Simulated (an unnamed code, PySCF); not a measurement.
CCl (SMILES [C]Cl, multiplicity 2): properties at several levels of theory

| quantity | value | level | conditions |
|---|---|---|---|
| dipole moment | 1.46 D | CAM-B3LYP/def2-TZVPD, PySCF | [1] |
| dipole moment | 1.41 D | M06-2X/def2-TZVPD, PySCF | [2] |
| dipole moment | 1.57 D | PBE/def2-TZVPD, PySCF | [1] |
| dipole moment | 1.61 D | PBE/def2-TZVPD, PySCF | [2] |
| dipole moment | 1.49 D | PBE0/def2-TZVPD, PySCF | [2] |
| atomisation energy | 98.1 kcal/mol | CCSD(T)/CBS(cc-pV(Q+d)Z,cc-pV(5+d)Z) + [CCSDT(Q) - CCSD(T)]/cc-pV(Q+d)Z + [CCSDTQ - CCSDT(Q)]/cc-pV(D+d)Z + core + X2C, the unnamed code | [3] |
| atomisation energy De | 97.3 kcal/mol | CCSD(T)/CBS(cc-pV(Q+d)Z,cc-pV(5+d)Z), the unnamed code | [4] |

[1] gas phase, geometry r2SCAN-D4/def2-TZVPD. [2] gas phase, geometry PBE0-D3(BJ)/def2-TZVPD. [3] electronic, to ground-state atoms. No spin-orbit coupling. [4] geometry B3LYP-D3(BJ)/def2-TZVP (unnamed code). Frozen core, no spin-orbit coupling.

Each value carries the errors of the level beside it; levels differ from row to row.
